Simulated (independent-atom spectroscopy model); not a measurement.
Simulated ion backscattering from a thin film (Rutherford cross sections with L'Ecuyer screening, mean atomic weights, no energy loss or resonances); ideal resolution, and atoms about as light as the ion give no peak. Conditions: 0.3 MeV ¹H ions, scattering angle 170°.

**Question.** Which composition gives this spectrum?

```tsv
energy (keV)	relative intensity
260.2	15.4
277.3	10.3
293.4	100.0
```

In this model the signal per atom, relative to the largest, is 0.0384 for the peak at 260.2, 0.103 for the peak at 277.3, 1.00 for the peak at 293.4.

A. Ta₂V₂Si₅
B. TaVSi₄
C. Ta₃V₇Si₆
D. Ta₂V₃Si

**Answer.** B. Assignments: 260.2 Si, 277.3 V, 293.4 Ta. Intensity over signal per atom gives Si 15.4/0.0384 ≈ 400, V 10.3/0.103 ≈ 100, Ta 100.0/1.00 ≈ 100, in the ratio 4 : 1 : 1.
